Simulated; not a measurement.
## From formation energies to a reaction energy: LaF5

Level of theory: DFT PBE, scalar-relativistic, plane waves, PAW. All cells share a 420 eV cutoff and Γ-centred k meshes spaced at most about 0.3 Å⁻¹ (about 0.25 or finer for metals, 2π included). No spin polarisation.

Energies over the elements count from the elements' standard structures at the same level (F₂ as a molecule), with no fitted energy shifts.

Temperature and zero-point effects are left out.

A trial structure of LaF5 (reached from: PrNi5 type (P6/mmm); relaxed: space group P6/mmm (No. 191), a = 4.250 Å, c = 5.085 Å) has a formation energy of -2.332 eV/atom. At its composition the lowest mixture among the elements and 2 reference phases computed alike (others may be missing) consists of these:

```json
{"phase": "F2 (gas)", "source": "element", "ΔE_f (eV/atom)": "0.000"}
{"phase": "LaF3 (P-3c1)", "source": "Materials Project", "ΔE_f (eV/atom)": "-4.139"}
```

Q: Write the balanced decomposition and find its energy per atom, per formula unit and per mole of formula units.

A: Balancing La and F gives LaF5 → F2 + LaF3. The left side holds 6 atoms, and the products take 2/6 (F2) and 4/6 (LaF3) of them. The mixture therefore lies at 2/6 × (0.000) + 4/6 × (-4.139) = -2.759 eV/atom. The reaction energy is -2.759 − (-2.332) = -0.427 eV/atom. Times 6 atoms that is -2.562 eV per LaF5, and times 96.485 it is -247 kJ per mole of LaF5. Decomposition is downhill, so the trial structure is unstable against this mixture. Entropy of the gas would favour the products further at finite temperature.
